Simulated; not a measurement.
Data:

MnCl₂:
```xyz
3
Lattice="1.8468 1.0662 6.0740 -1.8468 1.0662 6.0740 0.0000 -2.1325 6.0740" Properties=species:S:1:pos:R:3 pbc="T T T"
Mn     0.0000     0.0000     0.0000
Cl     0.0000     0.0000    13.5313
Cl     0.0000     0.0000     4.6906
```
The run started spin-polarised and ended ferromagnetic.

This is the r²SCAN-relaxed structure.

Question: All from r²SCAN (plane waves, PAW), unless another level is named. Give the band gap.

Answer: 2.84 eV (indirect).

Question: And the valence-band maximum?

Answer: at T.

Question: And the conduction-band minimum?

Answer: at F (3 equivalent valleys).

Space group R-3m. The workflow started from a Materials Project entry (that database holds measured and hypothetical structures alike); the Crystallography Open Database files this formula in space group No. 166, but the cells were not matched. Whether it is the stable phase at ambient conditions was not checked. The r²SCAN relaxation kept the symmetry of its start; whether a distortion lowers the energy is not shown. The final state is ferromagnetic, chosen from 4 collinear starts compared on coarse meshes (ties went to the first, and starts can fall back to one state), not a proven ground state: the three antiferromagnetic starts came out marginally lower in energy, with gaps of 2.93 to 3.16 eV on their meshes. Other orbital occupations within this spin state were not tried. No Hubbard U is applied. A crystal of weakly bound layers computed without a dispersion correction: the cell and the soft elastic constants depend strongly on that.

Potentials: the later of the program's two PAW sets.
